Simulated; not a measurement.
How the vibrations of SiSnGe2 change with volume

Computed with an electronic-structure code, DFT PBEsol, scalar-relativistic, plane waves, PAW. Plane waves to 420 eV; Γ-centred k mesh 10×10×8; Fermi-Dirac smearing of 0.15 eV. No spin polarisation. Phonons by linear response, acoustic sum rule imposed.

Relaxed structure:
```
CELL_PARAMETERS angstrom
4.10512 0.00000 0.00000
0.00000 4.10512 0.00000
0.00000 0.00000 5.85378
ATOMIC_POSITIONS crystal
Si 0.00000 0.00000 0.00000
Sn 0.50000 0.50000 0.50000
Ge 0.50000 0.00000 0.77470
Ge 0.00000 0.50000 0.22530
```

The cell was built by swapping an element in a database structure (itself possibly hypothetical) and relaxing; it need not be the stable form of this composition. In a metal, frequencies depend on the k mesh and the smearing, soft modes most.

Cells at 0.98 and 1.02 times the equilibrium volume were relaxed in shape and atoms as far as symmetry leaves them free; γ = −d ln ν / d ln V, modes matched by rank.

(1) Give the optical frequencies at Γ (cm⁻¹) at the three volumes and the mode Grüneisen parameters.

(2) What pressures hold the two strained cells, and what bulk modulus follows?

Results:

(1)
```csv
0.98 V,V,1.02 V,γ,degeneracy
64,67,69,-2.22,2
218,213,209,1.09,1
220,215,210,1.25,1
240,234,229,1.21,2
367,357,346,1.47,2
368,361,354,1.02,1
```

(2) 1.34 GPa at 0.98 V and -1.20 GPa at 1.02 V, so B = −dP/d ln V ≈ 63 GPa.

Wall time of the runs, where recorded: PBEsol fixed-volume relaxation (2 runs, 4 atoms), 41 to 47 s each; PBEsol cell relaxation (4 atoms), 66 s; PBEsol phonon run (3 runs), 2.2 to 4.2 min each. They ran on 2 threads of Intel Xeon Platinum 8175M (Skylake/Cascade Lake) or Intel Xeon Platinum 8488C (Sapphire Rapids). This isn't a like-for-like benchmark. The hosts were shared with other jobs. The program was a development build.
